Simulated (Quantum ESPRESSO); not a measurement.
Field gradients of MoF6 from PBE PAW (JTH datasets; density from pw.x of a modified build of Quantum ESPRESSO, gradients reconstructed from it by a script), 22.5 Ha, k-mesh 5×5×5 through Γ:

```xyz
7
Lattice="-3.1673 3.1673 3.1673 3.1673 -3.1673 3.1673 3.1673 3.1673 -3.1673" Properties=species:S:1:pos:R:3 pbc="T T T"
Mo     0.0000     0.0000     0.0000
F      0.0000     0.0000     4.5019
F      0.0000     0.0000     1.8328
F      4.5019     0.0000     0.0000
F      1.8328     0.0000     0.0000
F      0.0000     4.5019     0.0000
F      0.0000     1.8328     0.0000
```
The cell comes from the Materials Project (a computed structure). It is MoF6 in Im-3m; whether this form has been observed was not checked. Stability against distortions was not tested. Forces on the atoms reach 0.31 eV/Å at this level. The run has no spin polarisation.

Vzz is the sum of three terms, each taken along its main axis: the smooth valence density, the ions (nucleus and frozen core) with the augmentation charges of all other spheres, and the all-electron minus smooth density in the atom's own sphere. The split hangs on the datasets.  Cores are frozen. Against all-electron runs on small test molecules, this scheme's |Vzz| missed by −6 to +4 % (−29 % in KF) on F.

```csv
site,smooth valence density,ions and other spheres,own sphere,Vzz (a.u.)
"F (atoms 2, 3, 4, 5, 6, 7)",-0.477,0.570,…,…
```

Task: What belongs in the gaps?

Result: 
- F (atoms 2, 3, 4, 5, 6, 7), own sphere: 0.270
- F (atoms 2, 3, 4, 5, 6, 7), Vzz (a.u.): 0.362
